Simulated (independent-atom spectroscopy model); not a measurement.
# Ion backscattering of LuZn₁₂

Material: LuZn₁₂, density 8.219 g/cm³ (from a DFT-relaxed cell). Calculated for a thin film: kinematic factor at the mean atomic weight, Rutherford cross section in the laboratory frame with L'Ecuyer screening, area = atoms × cross section. Energy loss, isotope splitting and nuclear resonances are left out, resolution is ideal, and atoms about as light as the ion give no peak.

Input settings:

```yaml
task: "rbs"
elements: ["Lu", "Zn"]
counts: [1, 12]
density: 8.219   # g/cm^3
ion: "He"
ion_energy: 2.3   # MeV
scattering_angle: 170   # deg
```

Conditions: 2.3 MeV ⁴He ions, scattering angle 170°.

```
energy (keV)  assignment  relative intensity  kinematic factor  cross section (b/sr)
        1803          Zn               100.0            0.7840                 0.885
        2100          Lu                46.6            0.9132                  4.95
```

Q: How do the shares of the listed intensity compare with the atomic fractions?

A: Zn: 68.2 % of the intensity, 92.3 % of the atoms; Lu: 31.8 % of the intensity, 7.7 % of the atoms. The Rutherford cross section grows roughly as Z².
